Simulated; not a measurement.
This cell of GaAs (wurtzite) is off equilibrium:

```
GaAs
1.0
    3.94740     0.00000     0.00000
   -1.97370     3.41855     0.00000
    0.00000     0.00000     6.50957
Ga As
2 2
Cartesian
  0.00000   2.27903   0.00042
  1.97370   1.13952   3.25521
  0.00000   2.27903   2.43416
  1.97370   1.13952   5.68894
```

Level of theory: PBEsol (plane waves to 420 eV, PAW, scalar-relativistic). k mesh 10×10×5 (Γ-centred), Fermi-Dirac smearing 0.05 eV. E stands for the smeared free energy. Compression counts positive. GaAs was relaxed with its symmetry unable to fall. This structure of GaAs comes from the Materials Project and wasn't matched to a measured cell, so whether it has been observed is unchecked; the measured ambient cells at hand have space group No. 216.

What is the stress tensor (GPa)?


```
   2.26     0.00     0.00
   0.00     2.26     0.00
   0.00     0.00     2.26
```
The pressure, a third of the trace, is 2.26 GPa.

It is the relaxed cell scaled evenly to V/V₀ = 0.970, atoms left at its fractional positions (forces stay below 0.01 eV/Å). What is its energy relative to the relaxed cell?

4.7 meV/atom.

(A scan under strain: stresses follow from slopes of the energy per volume, elastic moduli from its curvatures.)
